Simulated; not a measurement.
Mg2Ge (anti-fluorite)

```
CELL_PARAMETERS angstrom
      0.00000     3.18355     3.18355
      3.18355     0.00000     3.18355
      3.18355     3.18355     0.00000
ATOMIC_POSITIONS crystal
  Ge 0.00000 0.00000 0.00000
  Mg 0.25000 0.25000 0.25000
  Mg 0.75000 0.75000 0.75000
```

Equation-of-state scan: isotropic scaling of the cell above, V₀ being its volume. Symmetry pins the atoms to their sites.

The numbers are results of r2SCAN (plane waves to 500 eV, PAW, scalar-relativistic), not measurements. k mesh 9×9×9 (Γ-centred), Fermi-Dirac smearing 0.05 eV. The energy includes the smearing's −TS. Mg2Ge was relaxed with its symmetry unable to fall. The zero of ΔE is the relaxed starting cell.

```json
[
 {"V (Å³/atom)": "20.220", "ΔE (meV/atom)": "14.9"},
 {"V (Å³/atom)": "20.435", "ΔE (meV/atom)": "10.2"},
 {"V (Å³/atom)": "20.650", "ΔE (meV/atom)": "6.4"},
 {"V (Å³/atom)": "20.865", "ΔE (meV/atom)": "3.5"},
 {"V (Å³/atom)": "21.080", "ΔE (meV/atom)": "1.5"},
 {"V (Å³/atom)": "21.295", "ΔE (meV/atom)": "0.4"},
 {"V (Å³/atom)": "21.510", "ΔE (meV/atom)": "0.0"},
 {"V (Å³/atom)": "21.725", "ΔE (meV/atom)": "0.4"},
 {"V (Å³/atom)": "21.940", "ΔE (meV/atom)": "1.5"},
 {"V (Å³/atom)": "22.155", "ΔE (meV/atom)": "3.2"},
 {"V (Å³/atom)": "22.371", "ΔE (meV/atom)": "5.6"},
 {"V (Å³/atom)": "22.586", "ΔE (meV/atom)": "8.6"},
 {"V (Å³/atom)": "22.801", "ΔE (meV/atom)": "12.2"}
]
```

Task: What is the fitted pressure derivative B₀′?

Result: 4.1.

Task: What bulk modulus B₀ follows from a third-order Birch-Murnaghan fit?

Result: 55.7 GPa.

(A scan under strain: stresses follow from slopes of the energy per volume, elastic moduli from its curvatures.)
